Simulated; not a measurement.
ZrRh$_{3}$ in space group I4/mmm (No. 139; Rh on 2b, Rh on 4d, Zr on 2a), a = 3.9348 Å, b = 3.9348 Å, c = 7.7605 Å, α = 90.00°, β = 90.00°, γ = 90.00°; the cell used has 4 atoms.

Relaxed with PBEsol.

Problem. Decompose the optical modes at the zone centre into irreducible representations, and say which are infrared and Raman allowed.

Solution. Point group 4/mmm: Γ_opt = 2A2u + B1g + Eg + 2Eu. Infrared: A2u, Eu. Raman: B1g, Eg.

Problem. Assign frequencies (DFPT, PBEsol (plane waves, PAW)).

Solution. Eu 115, B1g 145, Eg 166, A2u 169, Eu 189, A2u 190 cm⁻¹.

Subscripts of B labels follow the axes of the standard setting.

The cell is a constructed one: a structure type filled with these elements; neither database checked (COD, Materials Project) lists it. COD files the formula under space group No. 221, so this cell is another polymorph or a model. Whether it is the stable phase at ambient conditions was not checked. Symmetry was held in the PBEsol relaxation; of distortions, only those at the zone centre were tested. The run is not spin-polarised. As this level gives no gap, phonon frequencies hold no LO–TO term and depend on the k-mesh and smearing (Fermi–Dirac, 0.1 eV here). Axis ratios of metals converge slowly with the k-mesh, so a and c are less sure than the volume.

Potentials: the earlier of the program's two PAW sets. The files were generated under PBE; for other functionals the program regenerates the frozen cores, and for LDA and PBEsol the local potential too.
